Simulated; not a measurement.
BP (zinc blende), relaxed with LDA (plane waves, PAW): a = b = c = 4.491 Å, α = β = γ = 90.00°.

```
Item                             Value
-------------------------------  -----
gap (eV)                          1.14
ΔH_f (eV/atom)                   -0.45
B₀ by P(V) fit (GPa)               176
electron conductivity mass (mₑ)   0.31
```

**Question.** The same phase is relaxed and computed with PBE in the same code. What are the cell and these values now?

**Answer.** a = 4.5482 Å, b = 4.5482 Å, c = 4.5482 Å, α = 90.00°, β = 90.00°, γ = 90.00°.

gap (eV): 1.25
ΔH_f (eV/atom): -0.43
B₀ by P(V) fit (GPa): 162
electron conductivity mass (mₑ): 0.31

All cells were relaxed under the symmetry of their starts (and spin orders); stability against distortions was not tested throughout.

Potentials: the earlier of the program's two PAW sets. The files were generated under PBE; for other functionals the program regenerates the frozen cores, and for LDA and PBEsol the local potential too.

The program is a plane-wave DFT code.

Formation energies count from the lowest solids of the elements computed at the same level, not from gases.
